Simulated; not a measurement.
CaAlHO$_{2}$ (P4/mmm), relaxed with PBEsol (plane waves, PAW): a = b = 3.727 Å, c = 3.448 Å, α = β = γ = 90.00°.

| Property | Result |
|---|---|
| gap (eV) | 3.65 |
| ΔH_f (eV/atom) | -2.30 |
| B₀ by P(V) fit (GPa) | 144 |
| K_Hill (GPa) | 147 |
| G_Hill (GPa) | 109 |
| electron conductivity mass (mₑ) | 0.50 |
| Θ_D (K) | 869 |

Problem. The same phase is relaxed and computed with r²SCAN in the same code. What are the cell and these values now?

Solution. a = 3.7304 Å, b = 3.7304 Å, c = 3.4481 Å, α = 90.00°, β = 90.00°, γ = 90.00°.

gap (eV): 4.37
ΔH_f (eV/atom): -2.46
B₀ by P(V) fit (GPa): 151
K_Hill (GPa): 155
G_Hill (GPa): 117
electron conductivity mass (mₑ): 0.52
Θ_D (K): 897

Typed or built starts, not in the databases checked: CaAlHO2, P4/mmm (Ca on 1d, Al on 1a, O on 2f, H on 1b). Unstable at this level: CaAlHO2, P4/mmm (Ca on 1d, Al on 1a, O on 2f, H on 1b) with PBEsol. All cells were relaxed under the symmetry of their starts (and spin orders); stability against distortions was not tested throughout.

Potentials: the earlier of the program's two PAW sets. The files were generated under PBE; for other functionals the program regenerates the frozen cores, and for LDA and PBEsol the local potential too.

The program is a plane-wave DFT code.

Formation energies count from the lowest solids of the elements computed at the same level, not from gases.
